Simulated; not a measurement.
GaN (P6_3mc) was relaxed and computed twice (plane waves, PAW), once with LDA and once with r²SCAN.

|  | run 1 | run 2 |
|---|---|---|
| cell | a = 3.151 Å, b = 3.151 Å, c = 10.283 Å, α = 90.00°, β = 90.00°, γ = 120.00° | a = b = 3.182 Å, c = 10.377 Å, α = β = 90.00°, γ = 120.00° |
| gap (eV) | 2.04 | 2.26 |
| ΔH_f (eV/atom) | -0.73 | -0.64 |
| B₀ by P(V) fit (GPa) | 202 | 196 |
| K_Hill (GPa) | 202 | 197 |
| G_Hill (GPa) | 113 | 114 |
| ε∞ | 5.73 | 5.47 |
| ε0 | 10.1 | 9.92 |
| highest Γ mode, no LO–TO term (cm⁻¹) | 716 | 718 |
| electron conductivity mass (mₑ) | 0.18 | 0.17 |
| Θ_D (K) | 630 | 634 |

Q: Which run used which functional?

A: Run 1 is LDA, run 2 is r²SCAN.

Built on a structure type that need not be the filed one of that space group: GaN, P6_3mc (Ga on 2a, Ga on 2b, N on 2a, N on 2b). Not the usual ambient phase: GaN, P6_3mc (Ga on 2a, Ga on 2b, N on 2a, N on 2b). All cells were relaxed under the symmetry of their starts (and spin orders); stability against distortions was not tested throughout. Scalar-relativistic: spin–orbit coupling is off unless named, which matters more the heavier the elements.

Potentials: the later of the program's two PAW sets.

The program is a plane-wave DFT code.

Formation energies count from the lowest solids of the elements computed at the same level, not from gases.
